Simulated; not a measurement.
Ba2N (space group R-3m)

```
Ba2N
1.0
    2.01055     1.16079     7.59491
   -2.01055     1.16079     7.59491
    0.00000    -2.32158     7.59491
Ba N
2 1
Direct
  0.73212   0.73212   0.73212
  0.26788   0.26788   0.26788
  0.00000   0.00000   0.00000
```

This relaxed cell (volume V₀) is scaled evenly in all directions, its shape held. The atoms relax within the cell's symmetry.

Level of theory: PBE (plane waves to 420 eV, PAW, scalar-relativistic). k mesh 14×14×14 (Γ-centred), Fermi-Dirac smearing 0.05 eV. The energy includes the smearing's −TS. Compression counts positive. With the shape held, the modulus is that of even scaling; a crystal free to change shape is softer. Ba2N was relaxed with its symmetry unable to fall. ΔE is measured from the relaxed starting cell. The last digit holds for this mesh only.

| V (Å³/atom) | ΔE (meV/atom) |
|---|---|
| 31.905 | 25.5 |
| 32.792 | 13.8 |
| 33.678 | 5.9 |
| 34.564 | 1.4 |
| 35.450 | 0.0 |
| 36.337 | 1.3 |
| 37.223 | withheld |
| 38.109 | 11.2 |
| 38.995 | 19.2 |

### Question
Fit a third-order Birch-Murnaghan form (E₀, V₀, B₀, B₀′ free) to the given rows and predict ΔE at V = 37.223.

### Answer
Least squares on the 8 given rows: ΔE = E₀ + (9V₀B₀/16)·y²·[2 + (B₀′ − 4)y], y = (V₀/V)^(2/3) − 1, with V₀ = 35.449 Å³/atom, B₀ = 19.91 GPa (160.2 GPa = 1 eV/Å³; the term in eV is multiplied by 1000), B₀′ = 3.26, E₀ = -0.01 meV/atom; root-mean-square residual 0.02 meV/atom. At 37.223 the fit gives 5.1 meV/atom; the calculation gives 5.1 meV/atom, the same to the digits shown. For the pressure the fit gives -0.9 GPa against the computed -0.9 GPa.

(A scan under strain: stresses follow from slopes of the energy per volume, elastic moduli from its curvatures.)
